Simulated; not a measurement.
## Trial structures of GeSb₂Te₄

GeSb₂Te₄ was placed in 9 structures, taken from a database of computed structures, borrowed from other compounds or built from prototypes, and relaxed with PBEsol and then r2SCAN+rVV10 in a PAW code, symmetry kept. Energies are static, from a final single point; gaps are the least over its mesh and special points. Computed values for non-magnetic cells; some structures come from databases, others from prototypes and may be hypothetical.

```json
{"start": "database cell R3m (7 atoms) (b)", "ends in": "R3m", "volume (Å³/atom)": "31.54", "energy, r2SCAN+rVV10 (meV/atom)": "3", "gap, r2SCAN+rVV10 (eV)": "0.35", "shaken (PBEsol)": "returns (7 atoms)"}
{"start": "MnGa2Se4 type (No. 82)", "ends in": "I-4", "volume (Å³/atom)": "30.98", "energy, r2SCAN+rVV10 (meV/atom)": "244", "gap, r2SCAN+rVV10 (eV)": "metal", "shaken (PBEsol)": "falls 131 meV"}
{"start": "database cell R3m (7 atoms)", "ends in": "R3m", "volume (Å³/atom)": "31.18", "energy, r2SCAN+rVV10 (meV/atom)": "0", "gap, r2SCAN+rVV10 (eV)": "0.28", "shaken (PBEsol)": "returns (7 atoms)"}
{"start": "ZnIn2Se4 type (No. 121)", "ends in": "I-42m", "volume (Å³/atom)": "33.45", "energy, r2SCAN+rVV10 (meV/atom)": "259", "gap, r2SCAN+rVV10 (eV)": "metal", "shaken (PBEsol)": "falls 152 meV"}
{"start": "CaY2Te4 type (No. 10)", "ends in": "P2/m", "volume (Å³/atom)": "31.09", "energy, r2SCAN+rVV10 (meV/atom)": "35", "gap, r2SCAN+rVV10 (eV)": "metal", "shaken (PBEsol)": "falls 10 meV"}
{"start": "MgIn2Se4 type (No. 166)", "ends in": "R-3m", "volume (Å³/atom)": "32.00", "energy, r2SCAN+rVV10 (meV/atom)": "254", "gap, r2SCAN+rVV10 (eV)": "metal", "shaken (PBEsol)": "falls 146 meV"}
{"start": "SrAl2Te4 type (No. 97)", "ends in": "I422", "volume (Å³/atom)": "32.38", "energy, r2SCAN+rVV10 (meV/atom)": "361", "gap, r2SCAN+rVV10 (eV)": "metal", "shaken (PBEsol)": "falls 220 meV"}
{"start": "CdGa2S4 type (No. 82)", "ends in": "I-4", "volume (Å³/atom)": "31.00", "energy, r2SCAN+rVV10 (meV/atom)": "244", "gap, r2SCAN+rVV10 (eV)": "metal", "shaken (PBEsol)": "falls 132 meV"}
{"start": "SrAs2S4 type (No. 1)", "ends in": "P1", "volume (Å³/atom)": "32.74", "energy, r2SCAN+rVV10 (meV/atom)": "65", "gap, r2SCAN+rVV10 (eV)": "0.35", "shaken (PBEsol)": "returns (7 atoms)"}
```
Energies count from the lowest cell; the last column tells what a randomly displaced small cell does when relaxed without symmetry, which tests only the distortions that fit it.

The two lowest cells, from database cell R3m (7 atoms) and database cell R3m (7 atoms) (b), differ by 3 meV an atom, too little for a functional to decide. Other structures, not tried here, could lie lower.

The start from MnGa2Se4 type (No. 82) relaxes into the same structure as CdGa2S4 type (No. 82). The falls are PBEsol's, in meV an atom on the shaken cell's own mesh; a cell that falls isn't a minimum, and its place in the table may change once it distorts.

The cells in order of energy (the first three):
- database cell R3m (7 atoms): R3m, 31.18 Å³ an atom. Around Ge lie 3 Te at 2.82 Å; around Sb lie 6 Te at 2.99–3.18 Å; around Sb lie 6 Te at 3.00–3.15 Å; around Te lie 3 Ge at 2.82 Å; around Te lie 3 Sb at 2.99 Å; around Te lie 6 Sb at 3.15–3.18 Å; around Te lie 3 Sb at 3.00 Å.
- database cell R3m (7 atoms) (b): R3m, 31.54 Å³ an atom. Ge has 3 Te at 2.81 Å; Sb has 6 Te at 2.98–3.17 Å; Sb has 6 Te at 3.00–3.15 Å; Te has 3 Sb at 2.98 Å; Te has 6 Sb at 3.15–3.17 Å; Te has 3 Sb at 3.00 Å; Te has 3 Ge at 2.81 Å.
- CaY2Te4 type (No. 10): P2/m, 31.09 Å³ an atom. Around Ge lie 6 Te at 2.93–2.97 Å; around Sb lie 6 Te at 3.04–3.08 Å; around Sb lie 6 Te at 3.07–3.08 Å; around Te lie 2 Ge at 2.97 Å and 3 Sb at 3.08 Å; around Te lie 1 Ge at 2.93 Å and 3 Sb at 3.04–3.07 Å.

The lowest symmetric cell:
```
Ge Sb Te
1.0
     2.12107    1.22460   14.00350
    -2.12107    1.22460   14.00350
     0.00000   -2.44920   14.00350
Ge Sb Te
1 2 4
Direct
  0.57146 0.57146 0.57146
  0.42595 0.42595 0.42595
  0.99728 0.99728 0.99728
  0.87171 0.87171 0.87171
  0.13323 0.13323 0.13323
  0.71099 0.71099 0.71099
  0.28937 0.28937 0.28937
```

Spin-orbit coupling is left out, which matters wherever the heavy atoms make up the band edges.

Wall times with 7 atoms in the input: r2SCAN+rVV10 single point (9 runs), 28 to 87 s each; r2SCAN+rVV10 relaxation (9 runs), 75 s to 7.4 min each; PBEsol relaxation (18 runs), 35 s to 14 min each. They ran on 4 threads of various Arm Neoverse and Intel Xeon processors. Launch command: `dft run input.yaml --threads 4 --pin off --max-ram 4608MiB --backend cpu --events-out ev --progress --plain --runs-dir out`. Each time covers all that its run computed. The hosts were shared with other jobs. The program was a development build.
